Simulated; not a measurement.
# Tl2SnCl6, a database entry at a rescaled volume

```
Sn Tl Cl
1.0
     0.00000    5.05856    5.05856
     5.05856    0.00000    5.05856
     5.05856    5.05856    0.00000
Sn Tl Cl
1 2 6
Direct
  0.00000 0.00000 0.00000
  0.25000 0.25000 0.25000
  0.75000 0.75000 0.75000
  0.76000 0.24000 0.24000
  0.24000 0.76000 0.24000
  0.24000 0.76000 0.76000
  0.76000 0.24000 0.76000
  0.24000 0.24000 0.76000
  0.76000 0.76000 0.24000
```

Method: PBE, no spin polarisation; PAW, plane waves to 420 eV, 5×5×5 Γ-centred mesh, fermi-dirac occupations (width 0.1 eV), atoms fixed.

(1) Where is the largest force?

(2) Is it stable against the elements?

(3) What does the stress say?

(4) Which orbitals make up the band edges?

(5) What do density and ELF say about some of the short contacts?

(6) What is the band gap?

(7) How is the charge shared?

Origin: a database entry at a rescaled volume. Caveats: no spin-orbit coupling, which can shift this gap by tenths of an eV.

Results:

(1) The largest is on Cl4 (and as large on other atoms): 0.44 eV/Å, components (0.44, 0.00, 0.00). It makes 180° with the line to a nearest neighbour, Sn1 at 2.43 Å, pointing away from it.

(2) -1.06 eV an atom against the elements' usual phases (free molecules for gases, crystals otherwise, with no correction for O₂ or N₂), so it is bound against them; other compounds may still compete. Relaxing would lower it.

(3) The pressure is 1.8 GPa (compression positive), so with the atoms held at these fractions the cell would first expand.

(4) Within 0.7 eV of the edges, the states project mainly on Cl p (93 %) below the gap and on Cl p (51 %) and Sn s (42 %) above it.

(5) Sn–Cl at 2.43 Å: least valence density 0.51 e/Å³ and ELF 0.36 there. Tl–Cl at 3.58 Å: least valence density 0.06 e/Å³ and ELF 0.05 there, a closed-shell (ionic or weak) contact. Both are smooth PAW fields, read partly inside the augmentation spheres.

(6) The gap is 2.71 eV, indirect (the least direct gap found is 2.72 eV).

(7) Bader charges in e: Tl +0.80, Sn +2.01, Cl -0.60. In the mean Sn gives up most and Cl takes most.

Time and hardware: the run behind this (9 atoms in its input) took 79 s (wall time) on one thread (processor not recorded). The program was a development build.
